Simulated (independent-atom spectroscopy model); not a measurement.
## TbIn₆Cu₆: ion backscattering

Material: TbIn₆Cu₆, density 8.726 g/cm³ (from a DFT-relaxed cell). Simulated ion backscattering from a thin film (Rutherford cross sections with L'Ecuyer screening, mean atomic weights, no energy loss or resonances); ideal resolution, and atoms about as light as the ion give no peak.

Conditions: 2 MeV ⁴He ions, scattering angle 150°.

```
energy (keV)  assignment  relative intensity  kinematic factor  cross section (b/sr)
        1581          Cu                35.0            0.7903                  1.24
        1756          In               100.0            0.8780                  3.53
        1821          Tb                29.2            0.9103                  6.20
```

Question: How do the shares of the listed intensity compare with the atomic fractions?

Answer: In: 60.9 % of the intensity, 46.2 % of the atoms; Cu: 21.3 % of the intensity, 46.2 % of the atoms; Tb: 17.8 % of the intensity, 7.7 % of the atoms. The Rutherford cross section grows roughly as Z².
